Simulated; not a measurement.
The end point of a relaxation of AlNi₃. Calculation: PBE (plane waves to 420 eV, PAW, scalar-relativistic).

```cif
data_AlNi3
_chemical_formula_sum 'Al1 Ni3'
_space_group_name_H-M_alt 'P 1'
_space_group_IT_number 1
_cell_length_a 3.56683
_cell_length_b 3.56683
_cell_length_c 3.56683
_cell_angle_alpha 90.000
_cell_angle_beta 90.000
_cell_angle_gamma 90.000
loop_
_space_group_symop_operation_xyz
  'x, y, z'
loop_
_atom_site_label
_atom_site_type_symbol
_atom_site_fract_x
_atom_site_fract_y
_atom_site_fract_z
_atom_site_occupancy
Al1 Al 0.00000 0.00000 0.00000 1
Ni1 Ni 0.00000 0.50000 0.50000 1
Ni2 Ni 0.50000 0.00000 0.50000 1
Ni3 Ni 0.50000 0.50000 0.00000 1
```

Q: Find the space group and the Wyckoff positions (tolerance 0.01 Å).

A: Space group Pm-3m (No. 221); a = 3.5668 Å, b = 3.5668 Å, c = 3.5668 Å, α = 90.00°, β = 90.00°, γ = 90.00°

```json
[
 {"atom": "Al", "site": "1a", "symmetry": "m-3m", "x": "0.0000", "y": "0.0000", "z": "0.0000"},
 {"atom": "Ni", "site": "3c", "symmetry": "4/mm.m", "x": "0.0000", "y": "0.5000", "z": "0.5000"}
]
```

This is the Cu3Au type.

Q: Give the shortest distances between elements (the closest pairs, up to four, under 3.6 Å).

A: Al–Ni 2.52 Å; Ni–Ni 2.52 Å; Al–Al 3.57 Å.

| Item | Value |
|---|---|
| Volume per atom | 11.34 Å³ |
| Band gap | no gap (metallic) |
| Density of states at the Fermi level | about 0.84 states/eV/atom (0.05 eV Fermi–Dirac broadening, 13×13×13 k-mesh) |
| Magnetic moment | net 0.18 μB/atom, ferromagnetic |

Spin state reached: ferromagnetic (net 0.18 μB/atom), from parallel starting moments; other spin orders were not run from this start.

The run could not lose the symmetry of its start.

All atoms sit on sites fixed by symmetry, so only the cell could relax.
